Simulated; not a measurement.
Total density of states per atom from DFT-PBEsol with PAW potentials, in 0.25 eV bins, energy from the Fermi level:

(E (eV), states/eV/atom): (-7.85, 0.56); (-7.60, 0.59); (-7.35, 0.46); (-7.10, 0.39); (-6.85, 0.38); (-6.60, 0.43); (-6.35, 0.57); (-6.10, 0.44); (-5.85, 0.45); (-5.60, 0.42); (-5.35, 0.28); (-5.10, 0.48); (-4.85, 1.14); (-4.60, 1.12); (-4.35, 1.66); (-4.10, 2.58); (-3.85, 1.02); (-3.60, 1.79); (-3.35, 1.43); (-3.10, 1.34); (-2.85, 1.87); (-2.60, 2.21); (-2.35, 1.08); (-2.10, 0.65); (-1.85, 0.61); (-1.60, 0.91); (-1.35, 0.39); (-1.10, 0.41); (-0.85, 0.72); (-0.60, 0.91); (-0.35, 0.80); (-0.10, 0.44); (0.15, 0.20); (0.40, 0.54); (0.65, 1.34); (0.90, 1.37); (1.15, 1.05); (1.40, 1.01); (1.65, 0.86); (1.90, 1.03); (2.15, 0.64); (2.40, 0.33); (2.65, 0.25); (2.90, 0.62); (3.15, 0.51); (3.40, 0.76); (3.65, 0.47); (3.90, 0.36); (4.15, 0.28); (4.40, 0.34); (4.65, 0.28)

Q: Which of these materials gives this?
A. W2N, anti-CdI2 type
B. ScPd3N, anti-perovskite
C. Pd, diamond
D. HfN, rock salt

A: B, ScPd3N, anti-perovskite. Within 0.5 eV of the Fermi level: Pd 4d 39 %, Sc 3d 27 %, N 2p 17 %, outside the projected shells 15 %. Projections are on Löwdin-orthogonalised atomic valence shells; empty p or d shells of many metals are not among them.

Space group Pm-3m (anti-perovskite). The start of the workflow was typed in or built on a structure type; neither database checked (COD, Materials Project) lists it. Its standing as an ambient phase is unchecked. The PBEsol relaxation kept the symmetry of its start; phonons show weakly imaginary modes. The run is not spin-polarised. Scalar-relativistic: spin–orbit coupling is off unless named, which matters more the heavier the elements.

Potentials: the earlier of the program's two PAW sets. The files were generated under PBE; for other functionals the program regenerates the frozen cores, and for LDA and PBEsol the local potential too.
